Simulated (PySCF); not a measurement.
C3H9N (SMILES CCNC): properties at several levels of theory

**Molecular properties.** Highest occupied level: -6.15 eV (B3LYP/def2-TZVP, PySCF) [1]. Highest occupied level: -4.94 eV (PBE/def2-TZVP, PySCF) [1]. Highest occupied level: -5.20 eV (r2SCAN/def2-TZVP, PySCF) [1]. Orbital gap: 7.00 eV (B3LYP/def2-TZVP, PySCF) [1]. Orbital gap: 5.33 eV (PBE/def2-TZVP, PySCF) [1]. Orbital gap: 6.33 eV (r2SCAN/def2-TZVP, PySCF) [1].

[1] gas phase, geometry B3LYP-D3(BJ)/def2-SVP.

Read each number with its level of theory.
